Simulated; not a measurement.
**What settings do to one calculation: (110) superlattice of 4 and 4 atomic planes of zincblende GaP and ZnS, in-plane a of ZnS, 16 atoms**

unnamed code (PAW, plane waves), atoms fixed. The base input:

```yaml
crystal:
  lattice:
    - [2.678134, -2.678134, 0.000000]
    - [0.000000, 0.000000, 5.356268]
    - [-10.856421, -10.856421, 0.000000]
  atoms:
    - { symbol: Zn, position: [0.963769, 0.988053, 0.506477] }
    - { symbol: Zn, position: [0.026862, 0.045039, 0.766231] }
    - { symbol: Zn, position: [0.501878, 0.506297, 0.884247] }
    - { symbol: Zn, position: [0.520809, 0.500775, 0.622862] }
    - { symbol: Ga, position: [0.007933, 0.989644, 0.991406] }
    - { symbol: Ga, position: [0.003703, 0.008427, 0.246413] }
    - { symbol: Ga, position: [0.511752, 0.507049, 0.379442] }
    - { symbol: Ga, position: [0.491024, 0.524540, 0.130738] }
    - { symbol: S, position: [0.032600, 0.275902, 0.879199] }
    - { symbol: S, position: [0.009784, 0.246941, 0.636330] }
    - { symbol: S, position: [0.479976, 0.762685, 0.750508] }
    - { symbol: S, position: [0.512039, 0.752926, 0.502235] }
    - { symbol: P, position: [0.018090, 0.246961, 0.373349] }
    - { symbol: P, position: [0.035068, 0.255654, 0.124889] }
    - { symbol: P, position: [0.521300, 0.729614, 0.256599] }
    - { symbol: P, position: [0.500874, 0.743575, 0.000977] }
kpoints:
  mp_grid: { grid: [4, 3, 1] }
hamiltonian:
  xc: pbesol
scf:
  occupations: { method: fermi_dirac, width: 0.01 }
output:
  forces: true
  eigenvalues: true
  stress: true
  populations: true
```

Command:

```sh
dft run in.yaml --threads 7 --pin off --max-ram 13300MiB --runs-dir r --events-out ev --progress --plain
```

It converged in 9 iterations and 5.2 s of wall time on 7 threads of a Neoverse-V2 processor, on a host shared with other runs; peak host memory 1.3 GiB; largest force component 2.31 eV/Å, pressure 2.39 GPa. The cutoff was the default, 420 eV. The base isn't a converged reference: it has few k points, and its atoms are unrelaxed. Each run below changes the keys shown and caps the iterations.

| run | changed | ending | iterations | free energy less the base (meV per atom) | rms change of forces (eV/Å) | change of pressure (GPa) | wall time (s, shared host) |
| --- | --- | --- | --- | --- | --- | --- | --- |
| 1 | ecutwfc 400 eV, dispersion d3bjatm, max_iter 70 | converged | 9 | other zero | 0.003 | -1.92 | 4 CPU |
| 2 | dispersion d4, mixing algorithm anderson, max_iter 80 | converged | 9 | other zero | 0.004 | -1.63 | 3.9 CPU |
| 3 | width 0.001 eV, max_iter 70 | converged | 9 | 0.0 | 0.000 | 0.00 | 4.1 CPU |
| 4 | xc hf, dispersion d4, max_iter 100 | converged | 30 | other zero | 0.549 | 1.82 | 150 CPU |
| 5 | ecutrho_ratio 2, mixing beta 0.01, max_iter 50 | converged | 11 | -7.6 | 0.006 | 0.38 | 3.7 CPU |
| 6 | dispersion rvv10, max_iter 50 | refused | – | – | – | – | – |

«Other zero»: another functional, charge or dispersion term moves the zero of energy, so the difference says nothing of accuracy.

Runs with exact exchange count the iterations of all their loops.

**Question.** Which changes leave the result alone, and which of the same physical model moves the forces most?

**Answer.** The forces move by under 0.002 eV/Å in run 3. Among the runs with the same functional, charge and dispersion term, none moves them by over 0.01 eV/Å.

**Question.** Why did some runs give no result?

**Answer.** - run 6: inconsistent input (hamiltonian.dispersion, hamiltonian.xc): `dispersion: rvv10` has no transferable b for PBE exchange — Sabatini et al. (2013) fitted b=6.3 to rPW86, and the PBE refits of Peng & Perdew (2017) are task-dependent (b=6.6 S22 / b=10.0 layered). …
